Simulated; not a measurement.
Cs$_{2}$KScF$_{6}$ in space group Fm-3m (No. 225; K on 4b, Cs on 8c, Sc on 4a, F on 24e) at seven volumes, r²SCAN in a plane-wave PAW code, atoms relaxed at each in a fixed cubic cell. One row is withheld.

| V (Å³/atom) | P (GPa) | gap on the k-mesh (eV) |
|---|---|---|
| 17.576 | 4.67 | 8.13 |
| 18.155 | ? | ? |
| 18.735 | 1.26 | 7.97 |
| 19.314 | 0.00 | 7.90 |
| 19.894 | -1.03 | 7.76 |
| 20.473 | -1.87 | 7.58 |
| 21.053 | -2.54 | 7.40 |

Task: Fit the shown pressures and predict the withheld one.

Result: Third-order Birch–Murnaghan: P = (3/2)B₀(x^(7/2) − x^(5/2))[1 + (3/4)(B′ − 4)(x − 1)] with x = (V₀/V)^(2/3). Least squares on the six rows gives V₀ = 19.314 Å³/atom, B₀ = 37.82 GPa, B′ = 5.74. At V = 18.155, x = 1.0421 and P = 2.79 GPa. The run itself gave 2.80 GPa.

Task: Do the same for the gap.

Result: A parabola in y = ln(V/V₀) gives E_g = 7.88 + (-4.1)y + (-17)y² eV; at y = -0.0619 that is 8.08 eV. The run gave 8.04 eV.

The first step of the workflow began from a Materials Project structure, measured or hypothetical; the Crystallography Open Database copy checked does not list it. Whether it is the stable phase at ambient conditions was not checked. The cell was relaxed with r²SCAN under the symmetry of its start; whether a distortion lowers the energy is not shown. The run is not spin-polarised. Scalar-relativistic: spin–orbit coupling is off unless named, which matters more the heavier the elements.

Potentials: the later of the program's two PAW sets.
